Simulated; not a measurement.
Input file for the program:

Input:
```yaml
crystal:
  lattice:
    - [2.1425710295, -5.2859317214, 0.0]
    - [2.1425710295, 5.2859317214, 0.0]
    - [0.0, 0.0, 3.8358157619]
  atoms:
    - { symbol: Y, position: [0.1406114097, 0.8593885903, 0.25] }
    - { symbol: Y, position: [0.8593885903, 0.1406114097, 0.75] }
    - { symbol: Si, position: [0.4245505314, 0.5754494686, 0.25] }
    - { symbol: Si, position: [0.5754494686, 0.4245505314, 0.75] }
kpoints:
  mp_grid: { grid: [10, 10, 11] }
hamiltonian:
  xc: r2scan
  pseudopotentials: { kind: paw }
scf:
  occupations: { method: gaussian, width: 0.05 }
relax:
  f_tol: 0.01
  max_steps: 60
  cell: { stress_tol: 0.008 }
output: { eigenvalues: true }
```

Output (shortened):

```
Pseudopotential: Y, paw, valence charge 11
Pseudopotential: Si, paw, valence charge 4
Functional definition: r2SCAN
Crystal: 4 atoms, lattice volume = 86.885 Å³
Basis set: ecut = 500 eV, 2205 PW (Γ), exchange–correlation on 180×180×120 points (64 copies of the dense FFT grid, shifted against one another)
Bands: 19, of which v1, the nominal top of the filled ones, is band 15 counted from 1 (14 counted from 0)
Symmetry: 8 space group operations
Space group: Cmcm (ITA 63), of the structure as read, at distance tolerance 4.4e-5 Å
k-points: 186 of 1100
SCF iter   1: F=—  HF=-9001.136205 eV  |F-HF|=—  |Δ(HF+E_count)|=         —  Δρ=5.03e-3  dr2=2.16e-2  dr2_τ=1.83e-2  ethr=1.77e-3  ⟨swp⟩=6.0  Hψ=18940  notcnv=0
preconditioner: auto → Kerker (q_TF=auto, 2.285 Å⁻¹)
SCF iter   2: F=—  HF=-9001.230614 eV  |F-HF|=—  |Δ(HF+E_count)|=   9.44e-2  Δρ=3.52e-3  dr2=1.29e-2  dr2_τ=1.09e-4  ethr=7.21e-5  ⟨swp⟩=2.0  Hψ=8150  notcnv=0  defer=34
SCF iter   3: F=—  HF=-9001.230378 eV  |F-HF|=—  |Δ(HF+E_count)|=   2.36e-4  Δρ=5.98e-4  dr2=5.29e-4  dr2_τ=1.41e-4  ethr=4.29e-5  ⟨swp⟩=2.0  Hψ=6482  notcnv=0  defer=34
SCF iter   4: F=—  HF=-9001.230607 eV  |F-HF|=—  |Δ(HF+E_count)|=   2.30e-4  Δρ=2.68e-4  dr2=1.34e-4  dr2_τ=1.75e-6  ethr=1.76e-6  ⟨swp⟩=2.2  Hψ=4786  notcnv=0  defer=34
SCF iter   5: F=—  HF=-9001.230610 eV  |F-HF|=—  |Δ(HF+E_count)|=   3.00e-6  Δρ=5.09e-5  dr2=4.71e-6  dr2_τ=1.30e-7  ethr=4.46e-7  ⟨swp⟩=2.0  Hψ=4588  notcnv=0  defer=34
SCF iter   6: F=—  HF=-9001.230611 eV  |F-HF|=—  |Δ(HF+E_count)|=   1.19e-6  Δρ=2.53e-5  dr2=1.18e-6  dr2_τ=2.18e-8  ethr=1.57e-8  ⟨swp⟩=2.5  Hψ=5159  notcnv=0  defer=34
SCF iter   7: F=-9001.230611 eV  HF=-9001.230611 eV  |F-HF|=1.07e-8  |Δ(HF+E_count)|=   1.55e-7  Δρ=4.73e-6  dr2=2.77e-8  dr2_τ=4.90e-10  ethr=3.33e-10  ⟨swp⟩=4.4  Hψ=15942  notcnv=0
SCF 1 converged in 7 iterations: F = -9001.230611 eV  dr2 = 2.77e-8
relax step   1: F+E_penalty+E_count = -9001.23061136 eV  Δ(F+E_penalty+E_count) = +0.000e0 eV  max|allowed force component| = 4.032e-2 eV/Å  Δτ_max = 0.0000 Å  P = +0.048 GPa  Ω = 86.885 Å³  (7 SCF iters, dr2 threshold 1.00e-7 eV, accepted)
Crystal: 4 atoms, lattice volume = 86.863 Å³
Basis set: ecut = 500 eV, 2207 PW (Γ), exchange–correlation on 180×180×120 points (64 copies of the dense FFT grid, shifted against one another)
iter 1 solved again at ethr=2.78e-7 eV; its pass at ethr=3.10e-3 eV (dr2=8.35e-5 eV) is discarded
SCF iter   1: F=—  HF=-9001.230255 eV  |F-HF|=—  |Δ(HF+E_count)|=         —  Δρ=3.02e-4  dr2=1.11e-4  dr2_τ=6.60e-4  ethr=2.78e-7  ⟨swp⟩=3.2  Hψ=23969  notcnv=0
preconditioner: auto → Kerker (q_TF=auto, 2.285 Å⁻¹)
SCF iter   2: F=—  HF=-9001.230731 eV  |F-HF|=—  |Δ(HF+E_count)|=   4.76e-4  Δρ=1.66e-4  dr2=3.13e-5  dr2_τ=9.41e-7  ethr=2.78e-7  ⟨swp⟩=2.0  Hψ=6319  notcnv=0
SCF iter   3: F=—  HF=-9001.230729 eV  |F-HF|=—  |Δ(HF+E_count)|=   2.70e-6  Δρ=5.23e-5  dr2=3.19e-6  dr2_τ=1.87e-7  ethr=1.04e-7  ⟨swp⟩=2.4  Hψ=5397  notcnv=0
SCF iter   4: F=—  HF=-9001.230730 eV  |F-HF|=—  |Δ(HF+E_count)|=   8.32e-7  Δρ=2.23e-5  dr2=4.45e-7  dr2_τ=3.41e-8  ethr=1.06e-8  ⟨swp⟩=2.4  Hψ=5942  notcnv=0
SCF iter   5: F=-9001.230730 eV  HF=-9001.230730 eV  |F-HF|=1.05e-8  |Δ(HF+E_count)|=   2.57e-7  Δρ=4.23e-6  dr2=2.04e-8  dr2_τ=8.66e-10  ethr=5.30e-10  ⟨swp⟩=5.1  Hψ=14983  notcnv=0
SCF 2 converged in 5 iterations: F = -9001.230730 eV  dr2 = 2.04e-8
relax step   2: F+E_penalty+E_count = -9001.23072988 eV  Δ(F+E_penalty+E_count) = -1.185e-4 eV  max|allowed force component| = 1.696e-2 eV/Å  Δτ_max = 0.0033 Å  P = +0.070 GPa  Ω = 86.863 Å³  energy of the carried Pulay correction = +3.422e-6 eV  (5 SCF …
Crystal: 4 atoms, lattice volume = 86.908 Å³
iter 1 solved again at ethr=9.35e-8 eV; its pass at ethr=3.10e-3 eV (dr2=2.81e-5 eV) is discarded
SCF iter   1: F=—  HF=-9001.230778 eV  |F-HF|=—  |Δ(HF+E_count)|=         —  Δρ=1.53e-4  dr2=3.43e-5  dr2_τ=1.71e-4  ethr=9.35e-8  ⟨swp⟩=2.5  Hψ=23299  notcnv=0
preconditioner: auto → Kerker (q_TF=auto, 2.285 Å⁻¹)
SCF iter   2: F=—  HF=-9001.230908 eV  |F-HF|=—  |Δ(HF+E_count)|=   1.30e-4  Δρ=8.43e-5  dr2=1.03e-5  dr2_τ=2.22e-7  ethr=9.35e-8  ⟨swp⟩=2.0  Hψ=6313  notcnv=0
SCF iter   3: F=—  HF=-9001.230906 eV  |F-HF|=—  |Δ(HF+E_count)|=   1.36e-6  Δρ=2.69e-5  dr2=1.00e-6  dr2_τ=5.71e-8  ethr=3.45e-8  ⟨swp⟩=2.6  Hψ=5550  notcnv=0
SCF iter   4: F=-9001.230907 eV  HF=-9001.230907 eV  |F-HF|=3.90e-8  |Δ(HF+E_count)|=   7.77e-8  Δρ=1.19e-5  dr2=1.27e-7  dr2_τ=9.96e-9  ethr=9.16e-10  ⟨swp⟩=5.0  Hψ=14298  notcnv=0
SCF 3 converged in 4 iterations: F = -9001.230907 eV  dr2 = 1.27e-7
relax step   3: F+E_penalty+E_count = -9001.23090655 eV  Δ(F+E_penalty+E_count) = -1.767e-4 eV  max|allowed force component| = 7.679e-3 eV/Å  Δτ_max = 0.0012 Å  P = +0.020 GPa  Ω = 86.908 Å³  energy of the carried Pulay correction = -3.642e-6 eV  (4 SCF …
Crystal: 4 atoms, lattice volume = 86.926 Å³
iter 1 solved again at ethr=1.98e-9 eV; its pass at ethr=3.10e-3 eV (dr2=5.94e-7 eV) is discarded
SCF iter   1: F=—  HF=-9001.230908 eV  |F-HF|=—  |Δ(HF+E_count)|=         —  Δρ=2.78e-5  dr2=6.76e-7  dr2_τ=2.93e-6  ethr=1.98e-9  ⟨swp⟩=2.7  Hψ=23448  notcnv=0
preconditioner: auto → Kerker (q_TF=auto, 2.285 Å⁻¹)
SCF iter   2: F=—  HF=-9001.230911 eV  |F-HF|=—  |Δ(HF+E_count)|=   2.61e-6  Δρ=1.76e-5  dr2=2.85e-7  dr2_τ=7.99e-9  ethr=1.98e-9  ⟨swp⟩=2.0  Hψ=6310  notcnv=0
SCF iter   3: F=—  HF=-9001.230911 eV  |F-HF|=—  |Δ(HF+E_count)|=   4.09e-8  Δρ=3.85e-6  dr2=1.69e-8  dr2_τ=2.39e-9  ethr=9.50e-10  ⟨swp⟩=2.5  Hψ=5301  notcnv=0
SCF iter   4: F=—  HF=-9001.230911 eV  |F-HF|=—  |Δ(HF+E_count)|=   7.26e-9  Δρ=2.11e-6  dr2=4.68e-9  dr2_τ=3.07e-10  ethr=1.49e-11  ⟨swp⟩=4.0  Hψ=12233  notcnv=0
SCF iter   5: F=-9001.230911 eV  HF=-9001.230911 eV  |F-HF|=3.27e-11  |Δ(HF+E_count)|=   2.09e-9  Δρ=3.85e-7  dr2=2.06e-10  dr2_τ=5.23e-12  ethr=1.49e-11  ⟨swp⟩=4.0  Hψ=11167  notcnv=0
SCF 4 converged in 5 iterations: F = -9001.230911 eV  dr2 = 2.06e-10
relax step   4: F+E_penalty+E_count = -9001.23091079 eV  Δ(F+E_penalty+E_count) = -4.238e-6 eV  max|allowed force component| = 1.348e-3 eV/Å  Δτ_max = 0.0005 Å  P = +0.001 GPa  Ω = 86.926 Å³  energy of the carried Pulay correction = -6.370e-6 eV  (5 SCF …
Crystal: 4 atoms, lattice volume = 86.926 Å³
iter 1 solved again at ethr=1.23e-7 eV; its pass at ethr=3.10e-3 eV (dr2=3.69e-5 eV) is discarded
SCF iter   1: F=—  HF=-9001.230916 eV  |F-HF|=—  |Δ(HF+E_count)|=         —  Δρ=2.57e-6  dr2=7.00e-10  dr2_τ=4.10e-9  ethr=1.23e-7  ⟨swp⟩=3.2  Hψ=28559  notcnv=0
preconditioner: auto → Kerker (q_TF=auto, 2.285 Å⁻¹)
SCF iter   2: F=—  HF=-9001.230917 eV  |F-HF|=—  |Δ(HF+E_count)|=   4.78e-7  Δρ=1.35e-6  dr2=2.50e-10  dr2_τ=2.43e-10  ethr=2.33e-12  ⟨swp⟩=3.3  Hψ=8059  notcnv=0
SCF iter   3: F=—  HF=-9001.230917 eV  |F-HF|=—  |Δ(HF+E_count)|=   2.78e-9  Δρ=1.10e-7  dr2=1.35e-11  dr2_τ=3.18e-12  ethr=1.00e-12  ⟨swp⟩=2.1  Hψ=5764  notcnv=0
SCF iter   4: F=—  HF=-9001.230917 eV  |F-HF|=—  |Δ(HF+E_count)|=  2.36e-11  Δρ=5.40e-8  dr2=2.68e-12  dr2_τ=1.52e-13  ethr=1.00e-12  ⟨swp⟩=1.0  Hψ=3534  notcnv=0
SCF iter   5: F=-9001.230917 eV  HF=-9001.230917 eV  |F-HF|=5.46e-12  |Δ(HF+E_count)|=  1.82e-12  Δρ=7.49e-9  dr2=3.48e-14  dr2_τ=9.15e-15  ethr=1.00e-12  ⟨swp⟩=5.4  Hψ=14539  notcnv=0
SCF 5 converged in 5 iterations: F = -9001.230917 eV  dr2 = 3.48e-14
relax step   5: F+E_penalty+E_count = -9001.23091656 eV  Δ(F+E_penalty+E_count) = -5.767e-6 eV  max|allowed force component| = 1.352e-3 eV/Å  Δτ_max = 0.0000 Å  P = +0.001 GPa  Ω = 86.926 Å³  stress off target by 3.47e-3 GPa  SCF on the basis re-selected at …
basis re-selected at this cell: Δ(F+E_penalty+E_count) = -5.767e-6 eV, ΔP = +0.000 GPa vs the last step
the relaxation is at rest under the 8 symmetry operations that the run kept from its start: a minimum is not shown …
SCF converged after 5 iterations
Stability not checked: this state was not tested for a lower state beside it, because too few of the mixer's solves of this state at the end of the SCF gave a …
Free energy (F): -9001.230917 eV
Harris-Foulkes:  -9001.230917 eV  (|F-HF|=5.46e-12)
Internal energy: -9001.228910 eV  (E = F + TS)
E sigma→0 (E₀):  -9001.229913 eV
Entropy (-TS):   -0.002007 eV (-0.502 meV/atom)
Fermi energy:    10.541338 eV
--- Per-component energies (eV) ---
  E_band       = -193.445892
  E_kinetic    = 693.893797
  E_local      = -1185.100478  (includes V_loc(G=0)·N_el)
  E_nonlocal   = 148.355469
  E_hartree    = 386.191878
  E_xc         = -441.691666
  E_vxc        = -547.053823  (∫ρ·V_xc dr)
  E_paw        = -6722.149096  (= ΣΔE_a)
  E_vpaw       = -103.935513  (= ΣTr[D̂ρ^β])
  E_aug_tail   = 0.000016  (compensation charges beyond the density's cutoff)
  E_vtau       = 28.010883  (kinetic-family band-sum trace: ∫τ·v_τ [+ j·A + Jᵃ·Aᵃ] dr)
  E_ewald      = -1880.268058
  E_core_change = -0.460773  (= ΣΔE_core)
  E_smearing   = -0.002007  (= −TS)
  E_closure    =  0.000000  (closes the sum)
  Σ components = -9001.230917   (vs F -9001.230917, Δ=0.00e0)
  [band-id]    e_kinetic+e_local+e_nonlocal+2·e_hartree+e_vxc+e_vpaw+e_augmentation_tail+e_vtau = -193.445893   (vs E_band -193.445892, Δ=-5.16e-7)
--- Forces (eV/Å), atoms counted from 1 ---
  atom   1  Y      0.00000000     0.00007544     0.00000000
  atom   2  Y      0.00000000    -0.00007544     0.00000000
  atom   3  Si     0.00000000     0.00135171     0.00000000
  atom   4  Si     0.00000000    -0.00135171     0.00000000
  max |Σ_I F_I| component: 2.17e-19 eV/Å
--- Stress (GPa, compression-positive) ---
        0.000005       0.000000       0.000000
        0.000000      -0.000038       0.000000
        0.000000       0.000000       0.003468
  P = ⅓ Tr σ = 0.0011 GPa (0.011 kbar)
--- Band table (eV; the first three rows and the last of 186) ---
  k-point 0: bands = ["-33.3015", "-33.2393", "-12.8973", "-12.6980", "-12.6419", "-12.6238", "-12.4860", "-12.4653", "-0.4498", "4.2054", "7.5278", "7.9653", "8.7080", "9.2470", "10.8244", "11.3135", "12.5016", "13.2842", "13.3664"]
  k-point 1: bands = ["-33.2994", "-33.2397", "-12.8877", "-12.6946", "-12.6538", "-12.6234", "-12.4929", "-12.4850", "-0.3574", "4.2379", "7.6021", "7.9014", "7.9595", "9.9269", "10.7583", "10.8860", "12.3251", "13.2746", "13.3517"]
  k-point 2: bands = ["-33.2935", "-33.2412", "-12.8600", "-12.6851", "-12.6847", "-12.6225", "-12.5381", "-12.5133", "-0.0844", "4.2642", "6.9543", "7.8062", "7.9494", "10.1373", "10.4408", "10.5768", "12.0417", "12.8464", "13.3568"]
  k-point 185: bands = ["-33.2603", "-33.2597", "-12.9124", "-12.9024", "-12.6509", "-12.6246", "-12.5150", "-12.5067", "1.9519", "2.7570", "6.0731", "6.8156", "8.6139", "8.8679", "10.3319", "10.7518", "12.0392", "12.5353", "12.5710"]
--- Relaxed structure (4 steps of the walk, 4 accepted, 1 SCFs on fresh bases) ---
  F+E_penalty+E_count = -9001.23091656 eV   max|allowed force component| = 1.352e-3 eV/Å   (the final SCF, on the basis selected at the relaxed cell)
  cell:  # Å, volume = 86.9261 Å³
    - [2.142833787441516, -5.280324142848316, 0.0]
    - [2.142833787441516, 5.280324142848316, 0.0]
    - [0.0, 0.0, 3.841238007462773]
  atoms:
    - { symbol: Y, position: [0.14049160075682687, 0.8595083992431731, 0.25000000000000006] }
    - { symbol: Y, position: [0.8595083992431731, 0.14049160075682687, 0.7500000000000001] }
    - { symbol: Si, position: [0.42417629019089975, 0.5758237098091002, 0.25000000000000006] }
    - { symbol: Si, position: [0.5758237098091002, 0.42417629019089975, 0.7500000000000001] }
```

Cost: about 4 core-minutes (a rough figure) on shared cores.

The first step of the workflow began from a Materials Project structure, measured or hypothetical; the Crystallography Open Database copy checked does not list it. Whether it is the stable phase at ambient conditions was not checked. Symmetry was held in the r²SCAN relaxation; whether a distortion lowers the energy is not shown. No spin polarisation was allowed. Spin–orbit coupling is left out wherever it is not named.

Potentials: the later of the program's two PAW sets.

The program is a plane-wave DFT code.
